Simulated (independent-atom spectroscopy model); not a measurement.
Model calculation of the specular X-ray reflectivity by Parratt recursion with Névot-Croce roughness and Henke factors; no beam divergence or background; θ is the grazing angle of incidence, not 2θ. Photon energy 8047.8 eV (λ = 1.5406 Å).

Q: A film of BN lies on SrTiO₃ (density 5.12 g/cm³, roughness 0.42 nm). What thickness, density and surface roughness give this curve?

(θ (°), log₁₀ R): (0.080, 0.00), (0.110, 0.00), (0.140, 0.00), (0.170, 0.00), (0.200, -0.01), (0.230, -0.08), (0.260, -0.05), (0.290, -0.16), (0.320, -0.39), (0.350, -1.18), (0.380, -1.55), (0.410, -1.37), (0.440, -1.72), (0.470, -2.60), (0.500, -2.07), (0.530, -2.00), (0.560, -2.50), (0.590, -3.09), (0.620, -2.46), (0.650, -2.48), (0.680, -3.09), (0.710, -3.35), (0.740, -2.80), (0.770, -2.87), (0.800, -3.54), (0.830, -3.59), (0.860, -3.11), (0.890, -3.21), (0.920, -3.90), (0.950, -3.82), (0.980, -3.39), (1.010, -3.51), (1.040, -4.20), (1.070, -4.05), (1.100, -3.65), (1.130, -3.78), (1.160, -4.44), (1.190, -4.27), (1.220, -3.90), (1.250, -4.03), (1.280, -4.64), (1.310, -4.48), (1.340, -4.13), (1.370, -4.26), (1.400, -4.83), (1.430, -4.68), (1.460, -4.36), (1.490, -4.48), (1.520, -5.00), (1.550, -4.88), (1.580, -4.58), (1.610, -4.69), (1.640, -5.16), (1.670, -5.07), (1.700, -4.79), (1.730, -4.90), (1.760, -5.32), (1.790, -5.26), (1.820, -5.00), (1.850, -5.09)

A: The curve was made with thickness 36.4 nm, density 1.95 g/cm³ and roughness 0.66 nm. In a fit the fringe spacing fixes the thickness, the fringe contrast the density (the film is lighter than the substrate, whose critical angle can dominate), and the decay at high angle the roughness. Three successive clear minima on this grid, from 1.52° to 1.76°, give λ/(2Δsin θ) ≈ 37 nm without a refraction correction.
